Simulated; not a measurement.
The relaxed structure here is a generated cell of MgB2: the first start was made by a random draw of sites in a space group, and the end was not matched to a known phase here, so it may be hypothetical. Known forms of MgB2 include space group No. 191.

One starting cell of MgB₂ (a randomly generated symmetric cell of MgB2 (space group No. 140)) was relaxed twice with the program (plane waves, PAW, scalar-relativistic): with PBEsol at 420 eV and with PBE at 420 eV. The PBEsol result:

```yaml
crystal:
  lattice:
    - [-1.75964, 1.75964, 5.42303]
    - [1.75964, -1.75964, 5.42303]
    - [1.75964, 1.75964, -5.42303]
  atoms:
    - { symbol: B, position: [0.67333, 0.17333, 0.84665] }
    - { symbol: B, position: [0.32667, 0.82667, 0.15335] }
    - { symbol: B, position: [0.82667, 0.67333, 0.50000] }
    - { symbol: B, position: [0.17333, 0.32667, 0.50000] }
    - { symbol: Mg, position: [0.75000, 0.25000, 0.50000] }
    - { symbol: Mg, position: [0.25000, 0.75000, 0.50000] }
```

```
quantity                          PBEsol     PBE
--------------------------------  ------  ------
space group                       I4/mcm  I4/mcm
volume (Å³/atom)                   11.19     ___
a (Å)                              3.519     ___
c (Å)                             10.846     ___
gap (eV, no spin-orbit coupling)    0.00     ___
```

Task: Fill in the PBE column.

Result: 
- volume (Å³/atom), PBE: 11.51
- a (Å), PBE: 3.530
- c (Å), PBE: 11.084
- gap (eV, no spin-orbit coupling), PBE: 0.00

Both levels end in the same structure; PBE's volume is 2.8 % larger. Neither column is exact.

No spin polarisation in the result.

The run could not lose the symmetry of its start: the end is stationary, and may be a saddle point rather than a minimum.

The program is a quantum-chemistry and plane-wave code.
